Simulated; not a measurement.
One crystal and one scan (energy against volume) at two levels, PBE (plane waves to 420 eV, PAW, scalar-relativistic) and PBEsol (plane waves to 420 eV, PAW, scalar-relativistic), each from its own relaxed cell and on its own mesh. The cell shown is that of PBE.

SnS (rock salt)

```yaml
crystal:
  lattice:
    - [0.00000, 2.92437, 2.92437]
    - [2.92437, 0.00000, 2.92437]
    - [2.92437, 2.92437, 0.00000]
  atoms:
    - { symbol: Sn, position: [0.50000, 0.50000, 0.50000] }
    - { symbol: S, position: [0.00000, 0.00000, 0.00000] }
```

The volume is varied about the relaxed value V₀ at fixed cell shape. Symmetry pins the atoms to their sites.

Energies are smeared free energies. SnS was relaxed with its symmetry unable to fall. The relaxation of SnS began in P3_121 and ended in this group. This is one of several known forms of SnS; the measured ambient cells at hand have space group No. 62. Both scans cover V/V₀ from 0.840 to 1.160.

ΔE (meV/atom), each from the relaxed starting cell of its own level:

| V/V₀ | PBE | PBEsol |
|---|---|---|
| 0.840 | 144 | 152 |
| 0.867 | 95 | 100 |
| 0.893 | 58 | 61 |
| 0.920 | 31 | 33 |
| 0.947 | 13 | 14 |
| 0.973 | 3 | 3 |
| 1.000 | 0 | 0 |
| 1.027 | 3 | 3 |
| 1.053 | 11 | 12 |
| 1.080 | 24 | 25 |
| 1.107 | 40 | 43 |
| 1.133 | 60 | withheld |
| 1.160 | 83 | 89 |

### Question
Estimate the PBEsol value at 1.133 from the PBE value there and the ratio of the two levels in the two nearest given rows on that side of the minimum.

### Answer
At 1.107 and 1.160 the ratio PBEsol/PBE averages 1.074, which gives 1.074 × 60 = 64 meV/atom. The calculation gives 64 meV/atom, +6.7 % against PBE.

(Under strain, the slope of the energy per volume gives the stress and its curvature an elastic modulus.)
